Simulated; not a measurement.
Cl (molecular I2 type), relaxed with PBE (plane waves, PAW): a = 7.988 Å, b = 4.295 Å, c = 8.332 Å, α = β = γ = 90.00°.

```
Item      Value
--------  -----
gap (eV)   2.30
```

Problem. The same phase is relaxed and computed with PBE+D3(BJ) in the same code. What are the cell and these values now?

Solution. a = 6.5899 Å, b = 4.0721 Å, c = 8.0914 Å, α = β = γ = 90.00°.

gap (eV): 2.19

Relaxed far from the usual cell of the phase: Cl, molecular I2 type with PBE. Gas or liquid at ambient conditions: Cl, molecular I2 type. Weakly bound layers, chains or molecules computed without a dispersion correction, so cells and soft constants are ill determined: Cl, molecular I2 type with PBE. All cells were relaxed under the symmetry of their starts (and spin orders); stability against distortions was not tested throughout.

Potentials: the earlier of the program's two PAW sets.

The program is a plane-wave DFT code.
